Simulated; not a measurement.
According to plane-wave PAW PBE, Ti2Pd in the MoSi2 or CaC2 type structure (I4/mmm) relaxes to a = 3.122 Å, c = 9.972 Å. Against the elements it lies at -0.45 eV/atom, with no fitted shifts.

Electronic character: metallic (no gap).

The workflow started from a Materials Project entry (that database holds measured and hypothetical structures alike); the Crystallography Open Database files this formula in space group No. 139, but the cells were not matched. Its standing as an ambient phase is unchecked. The cell was relaxed with PBE under the symmetry of its start; its stability against distortions is not shown here. The run is not spin-polarised. Axis ratios of metals converge slowly with the k-mesh, so a and c are less sure than the volume. The references are the lowest solids computed at this level, not always the standard phases. Spin–orbit coupling is left out wherever it is not named.

Potentials: the later of the program's two PAW sets.
